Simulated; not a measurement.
# Equation of state of calcium, beta-Sn type

All numbers below come from DFT, revPBE, plane waves (420 eV) with PAW, scalar-relativistic. The PAW files were generated under PBE, with cores re-solved for the functional.

The cell is scaled uniformly from the relaxed one, with fractional coordinates and shape fixed. Energies are extrapolated to zero smearing, pressures are those at the given smearing. Magnetic state: spin not included.

| V (Å³/atom) | E − E₀ (meV/atom) | P (GPa) |
| --- | --- | --- |
| 39.677 | 28.8 | 1.92 |
| 41.480 | 11.8 | 1.17 |
| 43.284 | 2.6 | 0.53 |
| 45.087 | 0.0 | -0.01 |
| 46.891 | 2.9 | -0.46 |
| 48.694 | 10.5 | -0.85 |
| 50.498 | 22.1 | -1.17 |

(1) Fit a third-order Birch-Murnaghan equation.

Answers

(1) V₀ = 44.99 Å³/atom, B₀ = 12.4 GPa, B₀′ = 3.2.

Run times: 7 timed runs behind this (revPBE equation of state) needed 3.4 to 4.4 s of wall time each (median 4 s), on 2 threads of Intel Xeon Platinum 8488C (Sapphire Rapids). Shared hosts; development build.
